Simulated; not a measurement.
A one-shot G0W0 calculation of MgCdS2, ordered on the rocksalt lattice (P4/mmm) with 4 atoms a cell with the program, at the level G0W0@r2SCAN with 288 empty bands, a screening cutoff of 140 eV and a 4×4×2 mesh. The geometry is the r2SCAN minimum.

Input file:
```yaml
crystal:
  lattice:
    - [3.783014268, 0.0, 0.0]
    - [0.0, 3.783014268, 0.0]
    - [0.0, 0.0, 5.3524469419]
  atoms:
    - { symbol: Mg, position: [0.0, 0.0, 0.0] }
    - { symbol: S, position: [0.0, 0.0, 0.5] }
    - { symbol: Cd, position: [0.5, 0.5, 0.5] }
    - { symbol: S, position: [0.5, 0.5, 0.0] }
kpoints:
  mp_grid: { grid: [4, 4, 2] }
hamiltonian:
  xc: r2scan
scf:
  occupations: { method: fixed }
gw:
  n_empty_bands: 288
  ecut_chi: 140
  qp_bands: [v2, c2]
  qp_kpoints: band_edges
  screening: { model: godby_needs }
```

Command: `dft run input.yaml --threads 2 --pin off --max-ram 3686MiB --backend cpu --events-out ev --progress --plain --runs-dir out`. It took 75 s on 2 threads of Arm Neoverse V2 (shared host); peak host memory 0.77 GiB.

Problem. What will the output look like, and what does it show?

Solution. What the program printed (shortened):
```
Pseudopotential: Mg, paw, valence charge 10, recommended cutoff 500 eV (meta_gga)
Pseudopotential: S, paw, valence charge 6, recommended cutoff 500 eV (meta_gga)
Pseudopotential: Cd, paw, valence charge 20, recommended cutoff 500 eV (meta_gga)
Functional definition: r2SCAN
Crystal: 4 atoms, lattice volume = 76.600 Å³
Basis set: ecut = 500 eV, 1923 PW (Γ)
Bands: 26, of which v1, the nominal top of the filled ones, is band 21 counted from 1 (20 counted from 0)
Symmetry: 16 space group operations
Space group: P4/mmm (ITA 123)
k-points: 12 of 32
Free energy (F): -12010.880943 eV
Fermi energy:    8.272877 eV
--- Band table (eV; the first three rows and the last of 12) ---
  k-point 0: bands = […, 3.6264, 5.9266, 5.9266, 7.4696, 7.4712, 7.4712, 9.4968, 11.2915, 13.4121, 16.9473, …]
  k-point 1: bands = […, 5.1686, 5.6039, 6.5311, 6.5311, 6.8195, 6.8195, 12.0916, 12.8899, 13.8510, 15.6493, …]
  k-point 2: bands = […, 4.1883, 4.5789, 5.6549, 6.4604, 6.9607, 7.7595, 11.3354, 12.8909, 15.0415, 15.7410, …]
  k-point 11: bands = […, 4.4666, 4.4666, 4.8519, 4.8519, 5.2688, 5.4329, 12.3721, 13.1448, 15.8041, 15.8078, …]
--- G₀W₀: ω_p = 27.4959 eV, 32 q-points, 288 empty bands' worth ---
    ik  band        ε_KS         Σx   Σc(E_QP)       V_xc       Z   E_QP_lin       E_QP  E_QP is
     0    20      7.4712   -18.2719     2.1324   -15.5778  0.7894     6.9075     6.9094  root
     0    21      7.4712   -18.2719     2.1324   -15.5778  0.7894     6.9075     6.9094  root
     0    22      9.4968    -9.4022    -3.8273   -13.3737  0.8230     9.6411     9.6410  root
     0    23     11.2915    -7.5204    -3.9827   -11.4711  0.8222    11.2595    11.2595  root
     1    20      6.8195   -18.3113     2.3604   -15.2525  0.7893     6.1177     6.1210  root
     1    21      6.8195   -18.3113     2.3604   -15.2525  0.7893     6.1177     6.1210  root
     1    22     12.0916   -10.0970    -4.1730   -14.5626  0.8145    12.3847    12.3843  root
     1    23     12.8899    -6.9536    -4.1734   -11.2642  0.8199    13.0273    13.0272  root
     4    20      6.9651   -17.8646     2.2515   -14.9363  0.7895     6.2852     6.2883  root
     4    21      8.1707   -20.9215     2.1983   -18.3021  0.7942     7.7486     7.7496  root
     4    22     13.5047    -6.4046    -4.3029   -10.7753  0.8237    13.5726    13.5726  root
     4    23     13.5060    -7.2641    -4.3761   -11.8926  0.8184    13.7588    13.7584  root
     5    20      8.2070   -21.0085     2.2111   -18.3786  0.7938     7.7871     7.7881  root
     5    21      8.2729   -21.1465     2.1325   -18.5930  0.7936     7.8508     7.8518  root
     5    22     12.3982    -6.3733    -4.0379   -10.3963  0.8263    12.3834    12.3834  root
     5    23     12.4938    -6.0331    -4.0513   -10.0898  0.8261    12.4991    12.4991  root
     7    20      6.9788   -17.8688     2.2845   -14.9349  0.7889     6.3265     6.3294  root
     7    21      8.1523   -20.8656     2.1361   -18.2983  0.7941     7.7201     7.7211  root
     7    22     13.3383    -7.4135    -4.3874   -12.0051  0.8201    13.5428    13.5425  root
     7    23     13.6556    -5.9980    -4.2777   -10.3899  0.8234    13.7699    13.7699  root
    10    20      5.9290   -17.5513     2.4930   -14.3829  0.7841     5.2497     5.2536  root
    10    21      6.0010   -17.5839     2.6234   -14.2463  0.7847     5.2826     5.2868  root
    10    22      9.0033    -9.4612    -3.7479   -13.3845  0.8240     9.1788     9.1787  root
    10    23     10.8504    -6.3069    -3.7766   -10.1512  0.8268    10.9181    10.9181  root
    11    20      5.2688   -18.3532     2.2662   -15.4537  0.7922     4.6329     4.6355  root
    11    21      5.4329   -16.7207     2.5925   -13.3692  0.7862     4.6696     4.6739  root
    11    22     12.3721   -11.5657    -4.0672   -16.0326  0.8081    12.7725    12.7718  root
    11    23     13.1448    -7.4080    -4.0868   -11.7284  0.8162    13.3788    13.3784  root
```
Iteration counts and the last digits belong to this one run.

The rows of the band table are 0: (0, 0, 0) = Γ, 1: (0, 0, -1/2), 2: (0, 1/4, 0), 11: (-1/2, -1/2, -1/2).

The points are ik 0 = (0, 0, 0) (Γ), ik 1 = (0, 0, -1/2), ik 4 = (0, -1/2, 0), ik 5 = (0, -1/2, -1/2), ik 7 = (1/4, 1/4, -1/2), ik 10 = (-1/2, -1/2, 0), ik 11 = (-1/2, -1/2, -1/2); band 21 is the last filled one.

The quasiparticle gap on this mesh is 1.33 eV (k = (0, -1/2, -1/2) to k = (-1/2, -1/2, 0)), against 0.73 eV from r2SCAN: +0.60 eV. Renormalisation factors Z lie between 0.78 and 0.83. G0W0 values are finite-basis, finite-mesh values.

(Calculated; spin-unpolarised; the phase may be known or hypothetical.)

Spin-orbit coupling is left out.

For so narrow a gap this mesh doesn't settle the screening, and the bands and cutoff are finite.

With a shallow d shell on the cation, G0W0 converges slowly in bands and cutoff, so these values are in doubt.
